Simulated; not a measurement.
Unnamed-code input:

Unnamed-code input:
```yaml
crystal:
  lattice:
    - [-2.3366437683, 2.3366437683, 2.3366437683]
    - [2.3366437683, -2.3366437683, 2.3366437683]
    - [2.3366437683, 2.3366437683, -2.3366437683]
  atoms:
    - { symbol: Sr, position: [0.0, 0.0, 0.0] }
kpoints:
  mp_grid: { grid: [12, 12, 12] }
basis: { xc_grid: 2 }
hamiltonian:
  xc: pbesol
  pseudopotentials: { paw: { folder: ./paw }, kind: paw }
scf:
  occupations: { method: gaussian, width: 0.1 }
relax:
  f_tol: 0.002
  max_steps: 60
  cell: { stress_tol: 0.004 }
output: { eigenvalues: true }
```

Output (shortened):

```
Relaxation: its limit of steps is 60 (relax.max_steps)
Pseudopotentials: kind: paw
Pseudopotential: Sr, paw, valence charge 10
Functional definition: PBEsol
Crystal: 1 atoms, lattice volume = 51.031 Å³
Basis set: ecut = 420 eV, 959 PW (Γ), exchange–correlation on 60×60×60 points (8 copies of the dense FFT grid, shifted against one another)
Bands: 9, of which v1, the nominal top of the filled ones, is band 5 counted from 1 (4 counted from 0)
Symmetry: 48 space group operations
Space group: Im-3m (ITA 229), of the structure as read, at distance tolerance 3.7e-5 Å
k-points: 72 of 1728
PAW frozen core: Sr, regenerated for the run's functional, and the local potential with it
Initial density: superposition of atomic densities (chi_scale 0.1, normalization cell)
Initial wavefunctions: pseudopotential atomic-orbital guess
Eigensolver: davidson
Functional: x = pbesol(κ = 0.804, μ = 0.12345679012345678), c = pbesol(β = 0.046)
SCF iter   1: F=—  HF=-3492.227000 eV  |F-HF|=—  |Δ(HF+E_count)|=         —  Δρ=4.66e-3  dr2=1.01e-2  ethr=3.10e-3  ⟨swp⟩=7.7  Hψ=5977  notcnv=0
all-band conjugate gradients solve this SCF's bands
preconditioner: auto → Kerker (q_TF=auto, 2.079 Å⁻¹)
SCF iter   2: F=—  HF=-3492.230304 eV  |F-HF|=—  |Δ(HF+E_count)|=   3.30e-3  Δρ=3.02e-3  dr2=4.74e-3  ethr=1.01e-4  ⟨swp⟩=1.4  Hψ=1284  notcnv=0
SCF iter   3: F=—  HF=-3492.232167 eV  |F-HF|=—  |Δ(HF+E_count)|=   1.86e-3  Δρ=6.14e-4  dr2=1.91e-4  ethr=4.74e-5  ⟨swp⟩=2.0  Hψ=936  notcnv=0
SCF iter   4: F=—  HF=-3492.232145 eV  |F-HF|=—  |Δ(HF+E_count)|=   2.22e-5  Δρ=1.04e-4  dr2=5.46e-6  ethr=1.91e-6  ⟨swp⟩=1.1  Hψ=664  notcnv=0
SCF iter   5: F=—  HF=-3492.232151 eV  |F-HF|=—  |Δ(HF+E_count)|=   6.03e-6  Δρ=2.84e-5  dr2=4.70e-7  ethr=5.46e-8  ⟨swp⟩=2.4  Hψ=1012  notcnv=0
SCF iter   6: F=-3492.232151 eV  HF=-3492.232151 eV  |F-HF|=6.57e-10  |Δ(HF+E_count)|=   3.60e-8  Δρ=9.23e-6  dr2=3.03e-8  ethr=1.00e-9  ⟨swp⟩=7.8  Hψ=4073  notcnv=0
SCF 1 converged in 6 iterations: F = -3492.232151 eV  dr2 = 3.03e-8
relax step   1: F+E_penalty+E_count = -3492.23215095 eV  Δ(F+E_penalty+E_count) = +0.000e0 eV  max|allowed force component| = 0.000e0 eV/Å  Δτ_max = 0.0000 Å  P = -0.028 GPa  Ω = 51.031 Å³  (6 SCF iters, dr2 threshold 1.00e-7 eV, accepted)
density extrapolation: transplant  |δρ|_rms = 4.762e-3 e/Å³  SAD shift = 2.644e-4 e/Å³
Crystal: 1 atoms, lattice volume = 50.994 Å³
Initial density: handed on by an earlier stage of this run
Initial wavefunctions: those handed on with the density
iter 1 solved again at ethr=3.50e-10 eV; its pass at ethr=3.10e-3 eV (dr2=3.50e-8 eV) is discarded
SCF iter   1: F=—  HF=-3492.232157 eV  |F-HF|=—  |Δ(HF+E_count)|=         —  Δρ=6.45e-6  dr2=1.62e-8  ethr=3.50e-10  ⟨swp⟩=3.0  Hψ=6427  notcnv=0
preconditioner: auto → Kerker (q_TF=auto, 2.080 Å⁻¹)
SCF iter   2: F=—  HF=-3492.232157 eV  |F-HF|=—  |Δ(HF+E_count)|=   1.58e-7  Δρ=3.79e-6  dr2=5.94e-9  ethr=1.62e-10  ⟨swp⟩=1.1  Hψ=667  notcnv=0
SCF iter   3: F=-3492.232157 eV  HF=-3492.232157 eV  |F-HF|=2.05e-11  |Δ(HF+E_count)|=   1.49e-9  Δρ=4.98e-7  dr2=1.33e-10  ethr=1.92e-11  ⟨swp⟩=3.3  Hψ=2644  notcnv=0
SCF 2 converged in 3 iterations: F = -3492.232157 eV  dr2 = 1.33e-10
relax step   2: F+E_penalty+E_count = -3492.23215693 eV  Δ(F+E_penalty+E_count) = -5.976e-6 eV  max|allowed force component| = 0.000e0 eV/Å  Δτ_max = 0.0000 Å  P = -0.018 GPa  Ω = 50.994 Å³  energy of the carried Pulay correction = +5.525e-7 eV  (3 SCF iters, dr2 threshold 1.92e-9 eV, accepted)
density extrapolation: transplant  |δρ|_rms = 4.759e-3 e/Å³  SAD shift = 5.232e-4 e/Å³
Crystal: 1 atoms, lattice volume = 50.919 Å³
iter 1 solved again at ethr=9.55e-10 eV; its pass at ethr=3.10e-3 eV (dr2=9.55e-8 eV) is discarded
SCF iter   1: F=—  HF=-3492.232162 eV  |F-HF|=—  |Δ(HF+E_count)|=         —  Δρ=1.54e-5  dr2=8.28e-8  ethr=9.55e-10  ⟨swp⟩=3.0  Hψ=6430  notcnv=0
preconditioner: auto → Kerker (q_TF=auto, 2.080 Å⁻¹)
SCF iter   2: F=—  HF=-3492.232162 eV  |F-HF|=—  |Δ(HF+E_count)|=   1.66e-7  Δρ=8.81e-6  dr2=2.92e-8  ethr=8.28e-10  ⟨swp⟩=1.0  Hψ=648  notcnv=0
SCF iter   3: F=—  HF=-3492.232162 eV  |F-HF|=—  |Δ(HF+E_count)|=   1.06e-8  Δρ=1.32e-6  dr2=9.71e-10  ethr=2.92e-10  ⟨swp⟩=2.0  Hψ=942  notcnv=0
SCF iter   4: F=-3492.232162 eV  HF=-3492.232162 eV  |F-HF|=4.09e-12  |Δ(HF+E_count)|=  5.81e-10  Δρ=1.67e-7  dr2=1.71e-11  ethr=8.49e-12  ⟨swp⟩=4.8  Hψ=2102  notcnv=0
SCF 3 converged in 4 iterations: F = -3492.232162 eV  dr2 = 1.71e-11
relax step   3: F+E_penalty+E_count = -3492.23216231 eV  Δ(F+E_penalty+E_count) = -5.378e-6 eV  max|allowed force component| = 0.000e0 eV/Å  Δτ_max = 0.0000 Å  P =  0.000 GPa  Ω = 50.919 Å³  energy of the carried Pulay correction = +1.645e-6 eV  (4 SCF iters, dr2 threshold 8.49e-10 eV, accepted)
Crystal: 1 atoms, lattice volume = 50.919 Å³
Initial wavefunctions: pseudopotential atomic-orbital guess (no wavefunctions were taken with the density)
iter 1 solved again at ethr=1.05e-7 eV; its pass at ethr=3.10e-3 eV (dr2=1.05e-5 eV) is discarded
SCF iter   1: F=—  HF=-3492.232164 eV  |F-HF|=—  |Δ(HF+E_count)|=         —  Δρ=1.34e-6  dr2=1.44e-10  ethr=1.05e-7  ⟨swp⟩=4.6  Hψ=8547  notcnv=0
preconditioner: auto → Kerker (q_TF=auto, 2.080 Å⁻¹)
SCF iter   2: F=—  HF=-3492.232160 eV  |F-HF|=—  |Δ(HF+E_count)|=   3.67e-6  Δρ=3.99e-7  dr2=2.29e-11  ethr=1.44e-12  ⟨swp⟩=3.8  Hψ=1555  notcnv=0
SCF iter   3: F=—  HF=-3492.232160 eV  |F-HF|=—  |Δ(HF+E_count)|=  2.46e-11  Δρ=1.79e-7  dr2=5.58e-12  ethr=2.29e-13 (applied; sched 1.00e-12)  ⟨swp⟩=2.3  Hψ=1014  notcnv=0
SCF iter   4: F=—  HF=-3492.232160 eV  |F-HF|=—  |Δ(HF+E_count)|=  7.28e-12  Δρ=2.71e-8  dr2=3.09e-13  ethr=5.58e-14 (applied; sched 1.00e-12)  ⟨swp⟩=2.5  Hψ=973  notcnv=0
SCF iter   5: F=-3492.232160 eV  HF=-3492.232160 eV  |F-HF|=9.09e-13  |Δ(HF+E_count)|=  4.55e-13  Δρ=1.02e-8  dr2=3.25e-14  ethr=1.00e-12  ⟨swp⟩=6.3  Hψ=3164  notcnv=0
SCF 4 converged in 5 iterations: F = -3492.232160 eV  dr2 = 3.25e-14
relax step   4: F+E_penalty+E_count = -3492.23216048 eV  Δ(F+E_penalty+E_count) = +1.825e-6 eV  max|allowed force component| = 0.000e0 eV/Å  Δτ_max = 0.0000 Å  P =  0.000 GPa  Ω = 50.919 Å³  stress off target by 1.78e-5 GPa  SCF on the basis re-selected at this cell (its energy is not comparable with the rows above)  (5 SCF iters)
basis re-selected at this cell: Δ(F+E_penalty+E_count) = +1.825e-6 eV, ΔP =  0.000 GPa vs the last step
SCF converged after 5 iterations
Stability not checked (too_few_readings)
Free energy (F): -3492.232160 eV
Harris-Foulkes:  -3492.232160 eV  (|F-HF|=9.09e-13)
Internal energy: -3492.226771 eV  (E = F + TS)
E sigma→0 (E₀):  -3492.229466 eV
Entropy (-TS):   -0.005390 eV (-5.390 meV/atom)
Fermi energy:    5.547753 eV
--- Per-component energies (eV) ---
  E_band       = -129.823439
  E_kinetic    = 229.683687
  E_local      = -769.674266  (includes V_loc(G=0)·N_el)
  E_nonlocal   = 235.235639
  E_hartree    = 185.413208
  E_xc         = -171.745547
  E_vxc        = -152.713809  (∫ρ·V_xc dr)
  E_paw        = -2640.190330  (= ΣΔE_a)
  E_vpaw       = -43.181086  (= ΣTr[D̂ρ^β])
  E_aug_tail   = -0.000015  (compensation charges beyond the density's cutoff)
  E_ewald      = -561.083494
  E_core_change = 0.134348  (= ΣΔE_core)
  E_smearing   = -0.005390  (= −TS)
  E_closure    = 0.000000  (closes the sum)
  Σ components = -3492.232160   (vs F -3492.232160, Δ=0.00e0)
  [band-id]    e_kinetic+e_local+e_nonlocal+2·e_hartree+e_vxc+e_vpaw+e_augmentation_tail = -129.823436   (vs E_band -129.823439, Δ=3.41e-6)
--- Forces (eV/Å), atoms counted from 1 ---
  atom   1  Sr     0.00000000     0.00000000     0.00000000
  max |Σ_I F_I| component: 0.0 eV/Å
--- Stress (GPa, compression-positive) ---
       -0.000018       0.000000       0.000000
        0.000000      -0.000018       0.000000
        0.000000       0.000000      -0.000018
  P = ⅓ Tr σ =  0.0000 GPa ( 0.000 kbar)
  The stress holds the Pulay correction. Without it, at fixed plane waves, as pw.x and ABINIT print it: P = -0.0024 GPa
  The stress includes an estimate of the error left by incomplete SCF convergence (largest component  0.0000 GPa; it does not cover the PAW one-centre terms).
--- Band table (eV; the first three rows and the last of 72) ---
  k-point 0: bands = ["-30.8125", "-12.6940", "-12.6940", "-12.6940", "1.7836", "8.0106", "8.0106", "8.0106", "9.4468"]
  k-point 1: bands = ["-30.8111", "-12.7124", "-12.6999", "-12.6940", "1.9115", "7.8946", "7.9295", "8.1354", "9.2719"]
  k-point 2: bands = ["-30.8070", "-12.7621", "-12.7159", "-12.6941", "2.2812", "7.5846", "7.6128", "8.5046", "9.1059"]
  k-point 71: bands = ["-30.7735", "-12.8807", "-12.8807", "-12.8807", "5.3195", "5.3195", "9.4430", "9.4430", "9.4430"]
  band table: 9 of 9 bands, residual norms ≤ 1.0e-3 eV
--- Relaxed structure (3 steps of the walk, 3 accepted, 1 SCFs on fresh bases) ---
  F+E_penalty+E_count = -3492.23216048 eV   max|allowed force component| = 0.000e0 eV/Å   (the final SCF, on the basis selected at the relaxed cell)
to start a new deck from the relaxed geometry:
  cell:  # Å, volume = 50.9193 Å³
    - [-2.3349319667705837, 2.3349319667705837, 2.3349319667705837]
    - [2.3349319667705837, -2.3349319667705837, 2.3349319667705837]
    - [2.3349319667705837, 2.3349319667705837, -2.3349319667705837]
  atoms:
    - { symbol: Sr, position: [0.0, 0.0, 0.0] }
```

Cost: about 16 core-seconds (a rough figure) on shared cores.

This is a known high-temperature phase of the composition, computed here at zero pressure and temperature. The cell was relaxed with PBEsol under the symmetry of its start; its stability against distortions is not shown here. Spin–orbit coupling is left out wherever it is not named.

Potentials: the earlier of the program's two PAW sets. The files were generated under PBE; for other functionals the program regenerates the frozen cores, and for LDA and PBEsol the local potential too.

The unnamed code is a plane-wave DFT program.
